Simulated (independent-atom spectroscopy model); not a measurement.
Simulated survey. Each area is atoms × Dirac-Hartree-Slater cross section × dipole angular factor (unpolarised light) × TPP-2M mean free path, with flat transmission and tabulated elemental binding energies, so there are no chemical shifts. The TPP-2M gap parameter is 1.5 eV. Listed are full shells bound by more than 14 eV, with kinetic energy above 150 eV and area above 1 % of the strongest (a doublet is listed only if both partners pass the cuts on binding and kinetic energy, and then whole if its stronger partner passes 1 %); Auger lines and the 2s levels of N, O and F are left out, and shallow levels are bands in real solids. Conditions: photon energy 1486.7 eV, 60° between source and analyser; density 5.85 g/cm³.

Q: Every element of the compound shows at least one peak. Which elements are present, and in what ratio?

```csv
binding energy (eV),relative intensity
40.4,17.1
41.9,11.9
63.9,18.3
103.3,24.6
109.8,5.6
169.4,7.0
405.2,75.6
411.9,52.0
573.0,100.0
583.4,68.6
618.4,47.9
652.6,23.0
772.0,15.5
820.8,47.1
870.8,21.3
1006.0,13.2
```

In this model the signal per atom, relative to the largest, is 1.00 for the peak at 573.0, 0.756 for the peak at 405.2.

A: CdTe. Assignments: 40.4 Te 4d5/2, 41.9 Te 4d3/2, 63.9 Cd 4p, 103.3 Te 4p, 109.8 Cd 4s, 169.4 Te 4s, 405.2 Cd 3d5/2, 411.9 Cd 3d3/2, 573.0 Te 3d5/2, 583.4 Te 3d3/2, 618.4 Cd 3p3/2, 652.6 Cd 3p1/2, 772.0 Cd 3s, 820.8 Te 3p3/2, 870.8 Te 3p1/2, 1006.0 Te 3s. Intensity over signal per atom gives Te 100.0/1.00 ≈ 100, Cd 75.6/0.756 ≈ 100, in the ratio 1 : 1.
